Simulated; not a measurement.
An input:

Input:
```yaml
crystal:
  lattice:
    - [5.7520616574, 0.0, 0.0]
    - [0.0, 5.7520616574, 0.0]
    - [0.0, 0.0, 5.7520616574]
  atoms:
    - { symbol: N, position: [0.0548728144, 0.0548728144, 0.0548728144] }
    - { symbol: N, position: [0.9451271856, 0.9451271856, 0.9451271856] }
    - { symbol: N, position: [0.4451271856, 0.9451271856, 0.5548728144] }
    - { symbol: N, position: [0.5548728144, 0.0548728144, 0.4451271856] }
    - { symbol: N, position: [0.5548728144, 0.4451271856, 0.9451271856] }
    - { symbol: N, position: [0.4451271856, 0.5548728144, 0.0548728144] }
    - { symbol: N, position: [0.9451271856, 0.5548728144, 0.4451271856] }
    - { symbol: N, position: [0.0548728144, 0.4451271856, 0.5548728144] }
kpoints:
  mp_grid: { grid: [5, 5, 5] }
hamiltonian:
  xc: r2scan
  pseudopotentials: { paw: { folder: ./paw }, kind: paw }
scf:
  occupations: { method: gaussian, width: 0.01 }
relax:
  f_tol: 0.01
  max_steps: 60
  cell: { stress_tol: 0.008 }
output: { eigenvalues: true }
```

**Question.** How many symmetry operations and irreducible k-points will the run report?

**Answer.** 24 operations, 11 of 125 k-points.

**Question.** With a cutoff of 500 eV, how many plane waves at Γ?

**Answer.** 4801.

It took around 28 core-seconds (rough) on shared server cores.

Space group Pa-3 (α-N2). The cell was relaxed with r²SCAN under the symmetry of its start. The substance is a gas or liquid at ambient conditions; this is its low-temperature solid. A crystal of weakly bound molecules computed without a dispersion correction: the cell and the soft elastic constants depend strongly on that.

Potentials: the earlier of the program's two PAW sets. The files were generated under PBE; for other functionals the program regenerates the frozen cores, and for LDA and PBEsol the local potential too.

The program is a plane-wave DFT code.
